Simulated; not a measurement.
KCrO3, a known structure type with other elements, at an estimated volume

```
Cr O K
1.0
     3.69445    0.00000    0.00000
     0.00000    3.69445    0.00000
     0.00000    0.00000    3.69445
Cr O K
1 3 1
Cartesian
  0.0000 0.0000 0.0000
  1.8472 0.0000 0.0000
  0.0000 1.8472 0.0000
  0.0000 0.0000 1.8472
  1.8472 1.8472 1.8472
```

Level: PBE, collinear spin; 420 eV; 5×5×5 Γ-centred mesh; fermi-dirac occupations (width 0.0119 eV); the program, fixed geometry.

Magnetic state (reached from a saved solution, and it need not be the lowest): Cr1 up.

(1) What is the formation energy?

(2) Which element gives electrons and which takes them?

(3) Give the spin moments.

(4) Metal or insulator?

Origin: a known structure type with other elements, at an estimated volume, so it need not be a known compound. Caveats: semilocal functionals often miss the gap of such magnets; the k mesh is coarse if the cell is a metal; atoms or cell far from equilibrium.

Results:

(1) -1.61 eV an atom against the elements' usual phases (free molecules for gases, crystals otherwise, with no correction for O₂ or N₂), so it is bound against them; other compounds may still compete. Relaxing would lower it.

(2) Bader charges in e: K +0.81, Cr +2.07, O -0.96. In the mean Cr gives up most and O takes most.

(3) Cr1 +0.67 μB of spin moment in Bader basins; net size 0.76 μB a cell.

(4) It is a metal, with about 1.7 states/eV a cell as the mean within 0.25 eV of the Fermi level, mostly Cr d (60 %) and O p (37 %).

Timing: the run behind this (5 atoms in its input) needed 35 s on one thread (processor not recorded). The program was a development build.
